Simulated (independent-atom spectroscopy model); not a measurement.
Line intensities are computed for a thin foil, without absorption or detector efficiency. Only a fixed set of main lines is modelled (Kα, Kβ; from Sc Lℓ, Lη, Lα, Lβ1-4,6,15, Lγ1-3; from Gd Mα and Mβ, which are rough), and Siegbahn partners within 80 eV are merged at their weighted mean. Lines under 0.5 % are left out. Conditions: 200 keV beam, spectrum up to 20 keV.

Problem. Every element of the compound shows at least one peak. Which elements are present, and in what ratio?

```csv
energy (keV),relative intensity
0.677,100.0
0.678,2.1
0.693,0.56
0.776,23.8
0.791,6.8
0.866,1.3
1.482,1.2
1.694,30.1
1.752,12.9
1.823,1.8
3.313,57.0
3.590,6.6
6.925,28.6
7.649,3.9
13.375,18.6
14.958,2.9
```

In this model the signal per atom, relative to the largest, is 0.553 for the peak at 0.677, 0.951 for the peak at 6.925, 1.00 for the peak at 1.694, 0.946 for the peak at 3.313.

Solution. K₂RbCoF₆. Assignments: 0.677 F Kα1,2, 0.678 Co Lℓ, 0.693 Co Lη, 0.776 Co Lα1,2, 0.791 Co Lβ1, 0.866 Co Lβ3,4, 1.482 Rb Lℓ, 1.694 Rb Lα1,2, 1.752 Rb Lβ1, 1.823 Rb Lβ3,4, 3.313 K Kα1,2, 3.590 K Kβ1,3, 6.925 Co Kα1,2, 7.649 Co Kβ1,3, 13.375 Rb Kα1,2, 14.958 Rb Kβ1,3. Intensity over signal per atom gives F 100.0/0.553 ≈ 180, Co 28.6/0.951 ≈ 30, Rb 30.1/1.00 ≈ 30, K 57.0/0.946 ≈ 60, in the ratio 6 : 1 : 1 : 2.
